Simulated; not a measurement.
Input file for the program:

Input:
```yaml
crystal:
  lattice:
    - [-2.9392719091, 2.9392719091, 1.574622703]
    - [2.9392719091, -2.9392719091, 1.574622703]
    - [2.9392719091, 2.9392719091, -1.574622703]
  atoms:
    - { symbol: Sn, position: [0.75, 0.25, 0.5] }
    - { symbol: Sn, position: [0.0, 0.0, 0.0] }
kpoints:
  mp_grid: { grid: [15, 15, 15] }
  band_path:
    path:
      - [[0.0, 0.0, 0.0], [0.0, 0.0, 0.5], [-0.5, 0.5, 0.5], [0.0, 0.0, 0.0], [0.3217486111, 0.3217486111, -0.3217486111]]  # Γ-X-M-Γ-Z
      - [[-0.3217486111, 0.6782513889, 0.3217486111], [-0.5, 0.5, 0.5]]  # Z_0-M
      - [[0.0, 0.0, 0.5], [0.25, 0.25, 0.25], [0.0, 0.5, 0.0], [0.0, 0.0, 0.0]]  # X-P-N-Γ
    npoints: 14
basis: { xc_grid: 2 }
hamiltonian:
  xc: pbe
  dispersion: d3bj
  pseudopotentials: { kind: paw }
scf:
  n_extra_bands: 8
  convergence: { dr2_threshold: 0.0000000001 }
  occupations: { method: gaussian, width: 0.1 }
checkpoint: { write: metal.run }
output:
  forces: true
  stress: true
  eigenvalues: true
  cutoff_correction: 700 eV
  dos:
    e_range: [-15.0, 12.0]
    de: 0.05
    nscf_kmesh: { grid: [22, 22, 22] }
    projected: { site_lists: { cell: [Sn] } }
```

Output (shortened):

```
Pseudopotential: Sn, paw, valence charge 14
Functional definition: PBE
Crystal: 2 atoms, lattice volume = 54.415 Å³
Basis set: ecut = 420 eV, 1109 PW (Γ), exchange–correlation on 60×60×60 points (8 copies of the dense FFT grid, shifted against one another)
Bands: 22, of which v1, the nominal top of the filled ones, is band 14 counted from 1 (13 counted from 0)
Symmetry: 16 space group operations
Space group: I41/amd (ITA 141), of the structure as read, at distance tolerance 3.8e-5 Å
k-points: 288 of 3375
SCF iter   1: F=—  HF=-12049.107725 eV  |F-HF|=—  |Δ(HF+E_count)|=         —  Δρ=1.00e-3  dr2=2.68e-4  ethr=1.77e-3  ⟨swp⟩=6.3  Hψ=32734  notcnv=0  defer=141
preconditioner: auto → Kerker (q_TF=auto, 2.442 Å⁻¹)
SCF iter   2: F=—  HF=-12049.106833 eV  |F-HF|=—  |Δ(HF+E_count)|=   8.92e-4  Δρ=6.15e-4  dr2=1.46e-4  ethr=9.56e-7  ⟨swp⟩=2.1  Hψ=12619  notcnv=0  defer=199
SCF iter   3: F=—  HF=-12049.106830 eV  |F-HF|=—  |Δ(HF+E_count)|=   2.44e-6  Δρ=3.72e-4  dr2=5.38e-5  ethr=5.22e-7  ⟨swp⟩=2.0  Hψ=9604  notcnv=0  defer=199
SCF iter   4: F=—  HF=-12049.106867 eV  |F-HF|=—  |Δ(HF+E_count)|=   3.71e-5  Δρ=1.45e-4  dr2=6.86e-6  ethr=1.92e-7  ⟨swp⟩=2.0  Hψ=9612  notcnv=0  defer=199
SCF iter   5: F=—  HF=-12049.106863 eV  |F-HF|=—  |Δ(HF+E_count)|=   4.33e-6  Δρ=5.55e-5  dr2=1.02e-6  ethr=2.45e-8  ⟨swp⟩=2.0  Hψ=8450  notcnv=0  defer=199
SCF iter   6: F=—  HF=-12049.106862 eV  |F-HF|=—  |Δ(HF+E_count)|=   9.09e-7  Δρ=4.65e-6  dr2=8.34e-9  ethr=3.64e-9  ⟨swp⟩=2.0  Hψ=9604  notcnv=0  defer=199
SCF iter   7: F=—  HF=-12049.106862 eV  |F-HF|=—  |Δ(HF+E_count)|=  5.51e-10  Δρ=1.75e-6  dr2=1.04e-9  ethr=2.98e-11  ⟨swp⟩=2.0  Hψ=9617  notcnv=0  defer=199
SCF iter   8: F=—  HF=-12049.106862 eV  |F-HF|=—  |Δ(HF+E_count)|=  4.06e-10  Δρ=8.68e-7  dr2=2.69e-10  ethr=3.72e-12  ⟨swp⟩=2.0  Hψ=9589  notcnv=0  defer=199
SCF iter   9: F=-12049.106862 eV  HF=-12049.106862 eV  |F-HF|=4.18e-11  |Δ(HF+E_count)|=  1.78e-10  Δρ=3.13e-7  dr2=3.49e-11  ethr=1.00e-12  ⟨swp⟩=8.3  Hψ=30519  notcnv=0
SCF 1 converged in 9 iterations: F = -12049.106862 eV  dr2 = 3.49e-11
NSCF: frozen V_eff on 115 k-points
NSCF: frozen V_eff on 834 k-points
SCF converged after 9 iterations
Free energy (F): -12049.106862 eV
Harris-Foulkes:  -12049.106862 eV  (|F-HF|=4.18e-11)
Internal energy: -12049.103040 eV  (E = F + TS)
E sigma→0 (E₀):  -12049.104951 eV
Entropy (-TS):   -0.003822 eV (-1.911 meV/atom)
Estimated correction to a cutoff of 700 eV: -0.001932 eV
Fermi energy:    10.716537 eV
--- Per-component energies (eV) ---
  E_band       = -164.987292
  E_kinetic    = 373.474944
  E_local      = -1703.510482  (includes V_loc(G=0)·N_el)
  E_nonlocal   = -64.726219
  E_hartree    = 1066.179941
  E_xc         = -765.348400
  E_vxc        = -192.397445  (∫ρ·V_xc dr)
  E_paw        = -8272.406546  (= ΣΔE_a)
  E_vpaw       = -710.188342  (= ΣTr[D̂ρ^β])
  E_aug_tail   = -0.000001  (compensation charges beyond the density's cutoff)
  E_ewald      = -2681.988834
  E_disp       = -0.777443  (pairwise vdW)
  E_smearing   = -0.003822  (= −TS)
  E_closure    =  0.000000  (closes the sum)
  Σ components = -12049.106862   (vs F -12049.106862, Δ=0.00e0)
  [band-id]    e_kinetic+e_local+e_nonlocal+2·e_hartree+e_vxc+e_vpaw+e_augmentation_tail = -164.987662   (vs E_band -164.987292, Δ=-3.70e-4)
--- Forces (eV/Å), atoms counted from 1 ---
  atom   1  Sn     0.00000000     0.00000000     0.00000000
  atom   2  Sn     0.00000000     0.00000000     0.00000000
  max |Σ_I F_I| component: 4.86e-17 eV/Å
--- Stress (GPa, compression-positive) ---
        0.002726       0.000000       0.000000
        0.000000       0.002726       0.000000
        0.000000       0.000000      -0.002004
  P = ⅓ Tr σ = 0.0011 GPa (0.011 kbar)
--- Band table (eV; the first three rows and the last of 288) ---
  k-point 0: bands = ["-10.9437", "-10.8819", "-10.8287", "-10.8216", "-10.6603", "-10.6603", "-10.6509", "-10.6509", "-10.5723", "-10.4653", "-0.4116", "6.8957", "8.6717", "8.6717", "13.6241", "16.7799", "16.7799", "17.7890", "17.8998", "20.3619", "21.0783", "22.1488"]
  k-point 1: bands = ["-10.9401", "-10.8824", "-10.8307", "-10.8186", "-10.6619", "-10.6586", "-10.6501", "-10.6497", "-10.5744", "-10.4690", "-0.3721", "6.5464", "8.7189", "8.9458", "13.8082", "16.3895", "16.5402", "17.8422", "17.8514", "20.6448", "21.1637", "21.7967"]
  k-point 2: bands = ["-10.9292", "-10.8836", "-10.8363", "-10.8098", "-10.6669", "-10.6540", "-10.6480", "-10.6460", "-10.5806", "-10.4799", "-0.2538", "5.8307", "8.8600", "9.4486", "14.3471", "15.6132", "15.9568", "17.6917", "17.8019", "21.1466", "21.3645", "21.4571"]
  k-point 287: bands = ["-10.8902", "-10.8897", "-10.6996", "-10.6899", "-10.6793", "-10.6765", "-10.6572", "-10.6508", "-10.6466", "-10.6447", "2.9695", "3.1064", "5.9186", "6.0582", "16.0587", "16.0613", "19.5941", "19.7879", "22.7666", "23.0932", "23.7914", "23.8237"]
```

Cost: about 70 core-seconds (a rough figure) on shared cores.

Space group I4_1/amd (β-Sn type). Symmetry was held in the PBE+D3(BJ) relaxation. The pairwise dispersion correction was not fitted to metals. Scalar-relativistic: spin–orbit coupling is off unless named, which matters more the heavier the elements.

Potentials: the later of the program's two PAW sets.

The program is a plane-wave DFT code.
